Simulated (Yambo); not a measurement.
AlP (wurtzite, space group P6_3mc, No. 186); a = 3.863 Å, b = 3.863 Å, c = 6.341 Å, α = 90.00°, β = 90.00°, γ = 120.00°. With the G0W0 scissor the direct gap on the mesh is 3.32 eV. Axes are Cartesian, with cell vectors (Å) (3.86, 0.00, 0.00), (-1.93, 3.35, 0.00), (0.00, 0.00, 6.34).

Problem. Can the lowest exciton of this BSE run be trusted, and with what binding energy? (Yambo, PBE bands; 9×9×4 mesh, 6 valence and 7 conduction bands, static screening with 37 bands and a 4 Ry block, scissor 0.91 eV, Tamm-Dancoff.)

Solution. No. The lowest state covers only about 1 of the 324 k points, so the mesh doesn't resolve it: its energy and its distance from the direct gap are mesh artefacts. An extended exciton needs a far denser mesh. The scissor comes from a G0W0 run whose convergence isn't established. 

Geometry of the Materials Project entry, not relaxed at this level.

This is not the ordinary phase of the substance; no match was found in the copy of COD used, and its stability was not checked.
